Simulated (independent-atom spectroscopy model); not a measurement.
**ReSe₂: ion backscattering**

Material: ReSe₂, density 9.209 g/cm³ (from a cell in the Crystallography Open Database). Simulated ion backscattering from a thin film (Rutherford cross sections with L'Ecuyer screening, mean atomic weights, no energy loss or resonances); ideal resolution, and atoms about as light as the ion give no peak.

Conditions: 0.2 MeV ¹H ions, scattering angle 170°.

```
energy (keV)  assignment  relative intensity  kinematic factor  cross section (b/sr)
       190.1          Se                43.3            0.9506                  37.0
       195.8          Re               100.0            0.9788                   171
```
